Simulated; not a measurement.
The relaxed structure here is a generated cell of HgSe: the first start was made by a random draw of sites in a space group, and the end was not matched to a known phase here, so it may be hypothetical. Known forms of HgSe include space group No. 216.

One stationary structure of HgSe. Computed with PBE (plane waves to 420 eV, PAW, scalar-relativistic).

```xyz
8
Lattice="7.9781 0.0000 0.0000 0.0000 6.1500 0.0000 0.0000 0.0000 4.1237" Properties=species:S:1:pos:R:3 pbc="T T T"
Hg     0.0000     0.0000     2.0619
Hg     3.9890     0.0000     2.0619
Hg     5.9836     3.0750     4.1145
Hg     1.9945     3.0750     0.0092
Se     0.0000     3.0750     2.0619
Se     3.9890     3.0750     2.0619
Se     5.9836     0.0000     3.7515
Se     1.9945     0.0000     0.3722
```

Question: Determine the symmetry and give the standard cell with its independent sites.

Answer: Space group Pmma (No. 51); a = 7.9781 Å, b = 6.1500 Å, c = 4.1237 Å, α = β = γ = 90.00°

```json
[
 {"atom": "Hg", "site": "2c", "symmetry": ".2/m.", "x": "0.0000", "y": "0.0000", "z": "0.5000"},
 {"atom": "Hg", "site": "2f", "symmetry": "mm2", "x": "0.2500", "y": "0.5000", "z": "0.0022"},
 {"atom": "Se", "site": "2d", "symmetry": ".2/m.", "x": "0.5000", "y": "0.5000", "z": "0.5000"},
 {"atom": "Se", "site": "2e", "symmetry": "mm2", "x": "0.2500", "y": "0.0000", "z": "0.0903"}
]
```

Question: Give the shortest distances between elements (the closest pairs, up to four, under 3.6 Å).

Answer: Hg–Se 2.61 Å.

- Volume per atom = 25.29 Å³
- Density = 9.18 g/cm³
- Band gap = no gap (metallic)
- Density of states at the Fermi level = about 0.29 states/eV/atom (0.05 eV Fermi–Dirac broadening, 6×8×11 k-mesh)

No spin polarisation in the result.

The run could not lose the symmetry of its start, so the end can be a saddle point.
